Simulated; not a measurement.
# Is this HfS4 stable against decomposition?

The calculation used DFT PBE, scalar-relativistic, plane waves, PAW. Settings: cutoff 420 eV, Γ-centred meshes spaced at most about 0.3 Å⁻¹, and about 0.25 Å⁻¹ or finer for metals (2π included), Gaussian smearing. No spin polarisation.

Formation energies are uncorrected and refer to the elements' standard structures at the same level.

All energies are static (0 K, no zero-point motion). Weakly bound directions are ill-defined at this level, which has no dispersion term (HfS3 P2_1/m). These runs have no spin–orbit coupling, which can matter for Hf. The reference form of S is held partly by dispersion forces, which this level lacks.

The competitors are the elements and 4 reference phases of this chemical system (from databases or known types: Hf2S, HfS, HfS2, HfS3), relaxed at the same level; other known phases may be missing.

The candidate was reached from: random cell.

```
CELL_PARAMETERS angstrom
4.61000 0.00000 0.00000
0.00000 4.61000 0.00000
0.00000 0.00000 4.85385
ATOMIC_POSITIONS crystal
Hf 0.00000 0.00000 0.00000
S 0.00000 0.50000 0.27070
S 0.50000 0.00000 0.27070
S 0.00000 0.50000 0.72930
S 0.50000 0.00000 0.72930
```

Question: Where does it stand against these competitors?

Answer: Not stable. Its formation energy is -0.496 eV/atom. The lowest competing mixture at this composition is this:

| phase | space group | source | share of atoms | ΔE_f (eV/atom) |
| --- | --- | --- | --- | --- |
| S | - | element | 0.2000 | -0.0011 |
| HfS3 | P2_1/m (No. 11) | Materials Project | 0.8000 | -1.192 |

The lowest database cell of S (-0.0011) lies slightly below the reference, hence the non-zero entry.

The mixture lies at -0.954 eV/atom, and the candidate lies 0.46 eV/atom above it. The candidate matches no cell in the subsets of the Crystallography Open Database and the Materials Project at hand. A phase this far over the hull is unlikely to be made. It holds S–S pairs (shortest 2.23 Å).
